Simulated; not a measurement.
HBr in space group Cmc2_1 (No. 36; H on 4a, Br on 4a) at seven volumes, r²SCAN+D4 in a plane-wave PAW code, shape and atoms relaxed at each. One row is withheld.

```tsv
V (Å³/atom)	P (GPa)	gap on the k-mesh (eV)
20.519	0.73	5.14
21.195	0.43	5.26
21.872	0.19	5.27
22.548	0.00	5.27
23.224	?	?
23.901	-0.29	5.30
24.577	-0.35	5.31
```

Task: Fit the shown pressures and predict the withheld one.

Result: P = (3/2)B₀(x^(7/2) − x^(5/2))[1 + (3/4)(B′ − 4)(x − 1)] with x = (V₀/V)^(2/3). Least squares on the six rows gives V₀ = 22.531 Å³/atom, B₀ = 5.7 GPa, B′ = 7.00. At V = 23.224, x = 0.9800 and P = -0.16 GPa. The run itself gave -0.14 GPa.

Task: Do the same for the gap.

Result: A parabola in y = ln(V/V₀) gives E_g = 5.29 + (0.7)y + (-7)y² eV; at y = 0.0303 that is 5.31 eV. The run gave 5.29 eV.

The workflow started from an entry of the Crystallography Open Database (COD), which files this formula under 3 space groups. The r²SCAN+D4 relaxation kept the symmetry of its start; of distortions, only those at the zone centre were tested. The substance is a gas or liquid at ambient conditions. Scalar-relativistic: spin–orbit coupling is off unless named, which matters more the heavier the elements.

Potentials: the later of the program's two PAW sets.
